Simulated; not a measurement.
NbAs (NbAs type, space group I4_1md)

```yaml
crystal:
  lattice:
    - [-1.71967, 1.71967, 5.79648]
    - [1.71967, -1.71967, 5.79648]
    - [1.71967, 1.71967, -5.79648]
  atoms:
    - { symbol: Nb, position: [0.99874, 0.99874, 0.00000] }
    - { symbol: Nb, position: [0.74874, 0.24874, 0.50000] }
    - { symbol: As, position: [0.41726, 0.41726, 0.00000] }
    - { symbol: As, position: [0.16726, 0.66726, 0.50000] }
```

The slice is a (1 0 -1) plane (indices of the conventional cell) through the point (0.167, 0.667, 0.500) (fractional), spanned by u = [101] and v = [121] in vectors of this cell: u (3.44 Å) and v (12.09 Å, at 90° to u). It covers one period; positions are fractions (u, v).

Level of theory: PBEsol (plane waves to 420 eV, PAW, scalar-relativistic). k mesh 19×19×19. Inside the PAW spheres the values are not all-electron values, and peaks at nuclei hang on which shells count as valence. At this level the bands of NbAs touch or barely overlap. NbAs is run without spin polarisation. NbAs was relaxed with its symmetry unable to fall. Relaxed NbAs has the space group of a phase filed in the COD or a table of measured cells, and wasn't matched to it further.

Task: Predict the map of the valence electron density on the slice.

Result: 
```
|%*-.  .-*|
|=-:.  .:-|
|::.    .:|
|:..    ..|
|::..::..:|
|::::--:::|
|:::----::|
|..:----:.|
|...::::..|
|.........|
|..      .|
|...    ..|
|....::...|
|..:-==-:.|
|..-+##+-.|
|..-*@@*-.|
| .:+##+:.|
|  .-==-. |
|  .::::. |
|  ..::.. |
|:...::...|
|-::::::::|
|--::::::-|
|--::..::-|
|:::....::|
|.........|
|   ....  |
|   ....  |
|::......:|
|=-::..::-|
|%*-:..:-*|
|@%=:..:=%|
```
Scale: ten equal steps from -1.09 (start of ' ') to 1.53 (end of '@'), in the order ' .:-=+*#%@'. Values: log₁₀ of the valence density in e/Å³. The map has 9 points along u (one character each, u = 0 at the left) and 32 along v (v = 0 in the bottom row). The scale is logarithmic, as a density can span decades between atoms and voids.
